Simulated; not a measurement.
The calculation used an electronic-structure code, DFT PBE, scalar-relativistic, plane waves, PAW. The screen uses 420 eV, coarse Γ-centred meshes (up to 0.6 Å⁻¹ on the start cell), Gaussian smearing of 0.15 eV, tolerances of 0.08 eV/Å and 0.8 GPa and 16 steps at most, with the symmetry of each start kept. No spin polarisation. Energies are free energies per atom, good to about 0.1 eV/atom between metallic cells, end volumes are rough, and groups of ends are read at 0.1 Å.

Two trial cells of ZnSnN₂, not yet relaxed:

A.

```
Zn Sn N
1.0
     3.44678   -4.56967    0.00000
     3.44678    4.56967    0.00000
     0.00000    0.00000    3.42753
Zn Sn N
2 2 4
Direct
  0.00000 0.00000 0.00000
  0.50000 0.50000 0.00000
  0.50000 0.00000 0.50000
  0.00000 0.50000 0.50000
  0.75000 0.25000 0.14089
  0.75000 0.75000 0.50000
  0.25000 0.25000 0.50000
  0.25000 0.75000 0.85911
```

B.

```
Zn Sn N
1.0
     3.38005    0.00000    0.00000
    -1.69003    2.92721    0.00000
     0.00000    0.00000    6.97255
Zn Sn N
1 1 2
Direct
  0.00000 0.00000 0.42256
  0.33333 0.66667 0.97573
  0.66667 0.33333 0.16159
  0.00000 0.00000 0.80612
```

Question: Compare their energies before and after the relaxation.

Answer: As given, A is lower by 0.30 eV/atom. Relaxed, B is lower by 0.19 eV/atom, so the order turns round. A goes from Cmme at 13.5 Å³/atom to P4/mmm at 11.6 Å³/atom and gains 0.19 eV/atom. B goes from P3m1 at 17.2 Å³/atom to P3m1 at 12.6 Å³/atom and gains 0.68 eV/atom. The closest pair in A goes from Sn–N at 2.12 Å to Sn–N and Zn–N at 2.17 Å. The closest pair in B goes from Sn–N at 2.28 Å to Zn–N at 1.95 Å. At the end: counting N atoms around Sn and Zn (those within 1.25 times the shortest such distance or 1.15 times the sum of covalent radii; a plus sign parts nearer from farther groups), A has Zn 6, Sn 6 and B has Zn 1+3, Sn 3+3.

Run times: of two of the runs behind this (PBE cell relaxation; inputs of 4 to 8 atoms), the shorter took 24 s of wall time and the longer 28 s, on one thread of Intel Xeon Platinum 8259CL (Skylake/Cascade Lake). Launch command: `dft run input.yaml --threads 1 --pin off --max-ram 2560MiB --backend cpu --events-out ev --progress --plain --runs-dir out`. The hosts were shared with other jobs. The program was a development build.
